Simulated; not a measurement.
AlH$_{3}$:
```
AlH3
1.0
    2.17197     1.25399     3.92429
   -2.17197     1.25399     3.92429
    0.00000    -2.50798     3.92429
Al H
2 6
Cartesian
  0.00000   0.00000   5.88644
  0.00000   0.00000   0.00000
 -0.75445   1.20123   4.90537
  0.75445  -1.20123   6.86752
 -0.66307  -1.25399   4.90537
  0.66307   1.25399   6.86752
  1.41752   0.05276   4.90537
 -1.41752  -0.05276   6.86752
```

Tensor components refer to the Cartesian frame of this cell.

Give the high-frequency dielectric tensor and the Born effective charge tensors of the independent atoms from DFPT, PBEsol (plane waves, PAW).


ε∞:
```
4.96  0.00  0.00
0.00  4.96  0.00
0.00  0.00  5.17
```
Z* of atom 1 (Al), rows: field, columns: displacement, in e:
```
 2.61  -0.51   0.00
 0.51   2.61   0.00
 0.00   0.00   2.81
```
Z* of atom 3 (H), rows: field, columns: displacement, in e:
```
-0.98   0.20  -0.33
 0.20  -0.75   0.19
-0.33   0.19  -0.94
```

Space group R-3c. The first step of the workflow began from a Materials Project structure, measured or hypothetical; the Crystallography Open Database files this formula in space group No. 167, but the cells were not matched. Whether it is the stable phase at ambient conditions was not checked. The cell was relaxed with PBEsol under the symmetry of its start; its stability against distortions is not shown here.

Potentials: the later of the program's two PAW sets.
